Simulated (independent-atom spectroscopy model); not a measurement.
## X-ray fluorescence of LiNbO₃

Material: LiNbO₃, density 4.65 g/cm³ (nominal value). Simulated primary fluorescence of a thick homogeneous sample (Sherman equation, xraylib cascade cross sections); no secondary enhancement or detector response. Only a fixed set of main lines is modelled (Kα, Kβ; from Sc Lℓ, Lη, Lα, Lβ1-4,6,15, Lγ1-3; from Gd Mα and Mβ, which are rough), and Siegbahn partners within 80 eV are merged at their weighted mean. Lines under 1 keV or 0.3 % are left out.

Input settings:

```yaml
task: "xrf"
elements: ["Li", "Nb", "O"]
counts: [1, 1, 3]
density: 4.65   # g/cm^3
photon_energy: 40.0   # keV
incidence_angle: 60   # deg
take_off_angle: 40   # deg
```

Conditions: 40 keV photons, incidence 60°, take-off 40° from the surface.

```
energy (keV)  assignment  relative intensity  depth (μm)
      16.521      Nb Kα2                51.8          72
      16.615      Nb Kα1               100.0          73
      18.617    Nb Kβ1,3                31.0          89
      18.952      Nb Kβ2                 4.7          92
```

The depth is the 1/e sampling depth of each line in this geometry.

No peak is listed for Li, O: its lines are not excited, lie outside the range or fall under the cut.
